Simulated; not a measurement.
NbAs₄Ge₂:
```yaml
crystal:
  lattice:
    - [3.76387, 0.00000, 0.00000]
    - [-1.88193, 3.25961, 0.00000]
    - [0.00000, 0.00000, 47.00000]
  atoms:
    - { symbol: As, position: [0.33333, 0.66667, 0.39161] }
    - { symbol: Ge, position: [0.66667, 0.33333, 0.41595] }
    - { symbol: As, position: [0.66667, 0.33333, 0.46804] }
    - { symbol: Nb, position: [0.00000, 0.00000, 0.50000] }
    - { symbol: As, position: [0.66667, 0.33333, 0.53196] }
    - { symbol: Ge, position: [0.66667, 0.33333, 0.58405] }
    - { symbol: As, position: [0.33333, 0.66667, 0.60839] }
```
Free-standing layer in the xy plane with vacuum along z and no interaction between images.

Relaxed with PBE.

Q: Tabulate the total density of states from PBE (plane waves, PAW).

A: States/eV per cell of 7 atoms, means over 0.25 eV bins, energy of the bin centre from the Fermi level.

```csv
E (eV),total
-7.85,2.71
-7.60,1.90
-7.35,1.46
-7.10,1.32
-6.85,1.41
-6.60,2.42
-6.35,0.50
-6.10,0.52
-5.85,0.64
-5.60,1.02
-5.35,0.00
-5.10,0.00
-4.85,0.00
-4.60,1.74
-4.35,4.01
-4.10,1.68
-3.85,3.00
-3.60,4.67
-3.35,7.00
-3.10,4.57
-2.85,4.33
-2.60,4.01
-2.35,5.42
-2.10,5.52
-1.85,5.32
-1.60,6.81
-1.35,6.39
-1.10,6.49
-0.85,5.29
-0.60,2.94
-0.35,1.03
-0.10,4.07
0.15,2.13
0.40,1.47
0.65,0.10
0.90,0.30
1.15,3.33
1.40,1.92
1.65,2.85
1.90,4.81
2.15,8.10
2.40,5.37
2.65,5.27
2.90,5.93
3.15,3.27
3.40,4.51
3.65,5.50
3.90,4.07
4.15,2.46
4.40,3.90
4.65,8.86
```

Space group P-6m2 (MA2Z4 (prismatic core, outer Z over the empty site)-type). The layer was typed in or built on a layer type; whether it exists free-standing was not checked. The cell was relaxed with PBE under the symmetry of its start; whether a distortion lowers the energy is not shown. The workflow began spin-polarised and lost its moments. The cell computed holds one magnetic atom, so no antiferromagnetic order was within reach. Spin–orbit coupling is left out wherever it is not named.

Potentials: the later of the program's two PAW sets.
